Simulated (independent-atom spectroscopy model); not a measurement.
Photoelectron survey of Tb₄MgCo

Material: Tb₄MgCo, density 7.708 g/cm³ (from a DFT-relaxed cell). Peak areas are calculated for a homogeneous solid (computed cross sections, dipole angular factors, TPP-2M paths, tabulated binding energies of the elements, no chemical shifts). The TPP-2M gap parameter is set to 0, which shortens the paths if the solid is an insulator. Listed are full shells bound by more than 14 eV, with kinetic energy above 150 eV and area above 1 % of the strongest (a doublet is listed only if both partners pass the cuts on binding and kinetic energy, and then whole if its stronger partner passes 1 %); Auger lines and the 2s levels of N, O and F are left out, and shallow levels are bands in real solids.

Conditions: photon energy 1486.7 eV, 45° between source and analyser.

Peaks as binding energy (eV) (assignment, relative intensity): 22.6 (Tb 5p3/2, 3.2), 28.7 (Tb 5p1/2, 1.6), 45.6 (Tb 5s, 1.6), 58.9 (Co 3p3/2, 1.9), 59.9 (Co 3p1/2, 0.99), 101.0 (Co 3s, 1.1), 150.5 (Tb 4d, 63.7), 284.1 (Tb 4p3/2, 20.8), 322.4 (Tb 4p1/2, 9.4), 396.0 (Tb 4s, 7.2), 778.1 (Co 2p3/2, 11.0), 793.2 (Co 2p1/2, 5.6), 925.1 (Co 2s, 3.4), 1241.1 (Tb 3d5/2, 100.0), 1276.9 (Tb 3d3/2, 64.6), 1303.0 (Mg 1s, 4.0).

**Question.** How do the shares of the listed intensity compare with the atomic fractions?

**Answer.** Tb: 90.7 % of the intensity, 66.7 % of the atoms; Co: 8.0 % of the intensity, 16.7 % of the atoms; Mg: 1.3 % of the intensity, 16.7 % of the atoms. Subshell cross sections and mean free paths differ from peak to peak.
